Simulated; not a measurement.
Given:

VC:
```cif
data_CV
_chemical_formula_sum 'V1 C1'
_space_group_name_H-M_alt 'P 1'
_space_group_IT_number 1
_cell_length_a 2.89035
_cell_length_b 2.89035
_cell_length_c 2.89035
_cell_angle_alpha 60.000
_cell_angle_beta 60.000
_cell_angle_gamma 60.000
loop_
_space_group_symop_operation_xyz
  'x, y, z'
loop_
_atom_site_label
_atom_site_type_symbol
_atom_site_fract_x
_atom_site_fract_y
_atom_site_fract_z
_atom_site_occupancy
V1 V 0.00000 0.00000 0.00000 1
C1 C 0.50000 0.50000 0.50000 1
```

This is the LDA-relaxed structure.

Problem. All from LDA (plane waves, PAW), unless another level is named. Predict the highest zone-centre frequency.

Solution. 586 cm⁻¹.

Problem. What about the Debye temperature from the elastic constants?

Solution. 1010 K.

Problem. Next, the elastic constants (relaxed ions, GPa)?

Solution. C11 = 744, C12 = 147, C44 = 206.

Space group Fm-3m (rock salt). The cell was relaxed with LDA under the symmetry of its start; of distortions, only those at the zone centre were tested. No spin polarisation was allowed. As this level gives no gap, shear constants depend on the k-mesh and smearing (Fermi–Dirac, 0.1 eV here). As this level gives no gap, phonon frequencies hold no LO–TO term and depend on the k-mesh and smearing (Fermi–Dirac, 0.1 eV here).

Potentials: the later of the program's two PAW sets.
